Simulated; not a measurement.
Given:

Relaxed TaS$_{2}$ (CdI2 type):

```
CELL_PARAMETERS angstrom
      3.32882     0.00000     0.00000
     -1.66441     2.88285     0.00000
      0.00000     0.00000     5.78549
ATOMIC_POSITIONS crystal
  Ta 0.00000 0.00000 0.00000
  S  0.33333 0.66667 0.26700
  S  0.66667 0.33333 0.73300
```

In this cell atom 3 (S, nearest neighbour Ta at 2.466 Å; its periodic images, 3.3 Å or more away, move with it) is moved by s along Cartesian x, unit vector (1.000, 0.000, 0.000); all other atoms and the cell stay fixed.

Calculation: PBE-D3(BJ) (plane waves to 420 eV, PAW, scalar-relativistic). k mesh 13×13×7 (Γ-centred), Fermi-Dirac smearing 0.05 eV. Energies are smeared free energies. With partly filled bands, energies and forces of such displacements shift with the k mesh and the smearing. Spin-orbit coupling is left out, though Ta is heavy. TaS2 is run without spin polarisation. TaS2 was relaxed with its symmetry unable to fall. ΔE is measured from the undisplaced structure.

The scan covers s from -0.490 to 0.490 Å in 11 points.

Problem. Is this a single well or a double well?

Solution. A single well with its minimum at or next to zero displacement.

Problem. Is the energy the same for equal positive and negative displacements?

Solution. Even: the same for both signs. With its periodic images moving along, the atom's site symmetry in this cell is 3m..

Problem. What is the force constant k = d²E/ds² of this move at s = 0?

Solution. 6.45 eV/Å².

(For displaced atoms, the force is minus the slope of the energy, and its curvature is a force constant, which sets phonon frequencies.)
